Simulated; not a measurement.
GaS (beta-GaS type, space group P6_3/mmc)

```yaml
crystal:
  lattice:
    - [3.57932, 0.00000, 0.00000]
    - [-1.78966, 3.09978, 0.00000]
    - [0.00000, 0.00000, 15.56521]
  atoms:
    - { symbol: Ga, position: [0.33333, 0.66667, 0.17171] }
    - { symbol: Ga, position: [0.66667, 0.33333, 0.67171] }
    - { symbol: Ga, position: [0.66667, 0.33333, 0.82829] }
    - { symbol: Ga, position: [0.33333, 0.66667, 0.32829] }
    - { symbol: S, position: [0.33333, 0.66667, 0.60286] }
    - { symbol: S, position: [0.66667, 0.33333, 0.10286] }
    - { symbol: S, position: [0.66667, 0.33333, 0.39714] }
    - { symbol: S, position: [0.33333, 0.66667, 0.89714] }
```

The slice is a (0001) plane (indices of the conventional cell) through the point (0.333, 0.667, 0.172) (fractional), spanned by u = [110] and v = [1 -1 0] in vectors of this cell: u (3.58 Å) and v (6.20 Å, at 90° to u). It covers one period; positions are fractions (u, v).

Method: r2SCAN+rVV10 (plane waves to 500 eV, PAW, scalar-relativistic). k mesh 11×11×3. Inside the PAW spheres the values are not all-electron values, and peaks at nuclei hang on which shells count as valence. GaS was relaxed with its symmetry unable to fall.

Three fields on this plane, each scaled to ten steps between its own extremes (0 low, 9 high; the total valence density on a logarithmic scale, the potential cut 8 eV below its top; x marks points blanked near nuclei; v = 0 in the bottom row):

Map A
```
|xxxx3101013xxx|
|xxxx0001000xxx|
|xxx200232002xx|
|98520134310258|
|87521123211257|
|77531000001357|
|77643100013467|
|77765422245677|
|77788xxxxx8877|
|6679xxxxxxx976|
|4568xxxxxxx865|
|2236xxxxxxx632|
|1013xxxxxxx310|
|1000xxxxxxx000|
|32002xxxxx2002|
|43102589852013|
|32112578752112|
|00013577753100|
|00134677764310|
|22456777776542|
|xxx887777788xx|
|xxxx9766679xxx|
|xxxx8654568xxx|
|xxxx6322236xxx|
```

Map B
```
|xxxx0578750xxx|
|xxxx2666662xxx|
|xxx156545651xx|
|00357643467530|
|56788754578876|
|88998765678998|
|99998755578999|
|99975300035799|
|99851xxxxx1589|
|9972xxxxxxx279|
|9860xxxxxxx068|
|9850xxxxxxx058|
|8750xxxxxxx057|
|6662xxxxxxx266|
|45651xxxxx1565|
|34675300035764|
|45788765678875|
|56789988899876|
|55789999999875|
|00357999997530|
|xxx158999851xx|
|xxxx2799972xxx|
|xxxx0689860xxx|
|xxxx0589850xxx|
```

Map C
```
|xxxx4678764xxx|
|xxxx5899985xxx|
|xxx479999974xx|
|22358999998532|
|22357999997532|
|01246899986421|
|00125678765210|
|00023444443200|
|00122xxxxx2210|
|0112xxxxxxx211|
|2232xxxxxxx232|
|5543xxxxxxx345|
|8764xxxxxxx467|
|9985xxxxxxx589|
|99974xxxxx4799|
|99985322235899|
|99975322235799|
|99864210124689|
|87652100012567|
|44432000002344|
|xxx221000122xx|
|xxxx2110112xxx|
|xxxx2322232xxx|
|xxxx3455543xxx|
```

Question: Assign the maps to these fields: density of the lowest conduction band (whole band as if filled, smooth part); electron localisation function (ELF); electrostatic potential energy of an electron, from the cell's mean.

Answer: A is the density of the lowest conduction band (whole band as if filled, smooth part); B is the electrostatic potential energy of an electron, from the cell's mean; C is the electron localisation function (ELF).
